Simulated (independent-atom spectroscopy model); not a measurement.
**X-ray reflectivity of WO₃ / V / Ag / SrTiO₃**

Simulated: specular X-ray reflectivity by Parratt recursion with Névot-Croce roughness and Henke factors; no beam divergence or background; θ is the grazing angle of incidence, not 2θ. Photon energy 6930.3 eV; layers from the top.

```csv
layer,density (g/cm³),thickness (nm),roughness of its top (nm)
WO₃,6.27,38.9,0.27
V,5.75,19.8,0.47
Ag,9.73,3.17,0.67
SrTiO₃,5.12,substrate,0.96
```

```csv
θ (°),log₁₀ R
0.07,-0.01
0.09,-0.02
0.11,-0.02
0.13,-0.02
0.15,-0.03
0.17,-0.03
0.19,-0.04
0.21,-0.05
0.23,-0.05
0.25,-0.06
0.27,-0.07
0.29,-0.08
0.31,-0.10
0.33,-0.12
0.35,-0.16
0.37,-0.24
0.39,-0.47
0.41,-0.71
0.43,-0.84
0.45,-1.18
0.47,-1.04
0.49,-1.34
0.51,-1.48
0.53,-1.30
0.55,-1.79
0.57,-1.71
0.59,-1.45
0.61,-1.92
0.63,-2.23
0.65,-1.65
0.67,-1.81
0.69,-2.77
0.71,-2.02
0.73,-1.84
0.75,-2.37
0.77,-2.77
0.79,-2.02
0.81,-2.06
0.83,-2.89
0.85,-2.70
```

The reflectivity stays below one half from 0.39° on. Away from its ends the grid shows 7 minima deeper than 0.02 in log₁₀ R, and log₁₀ R is -2.7 at 0.85°.
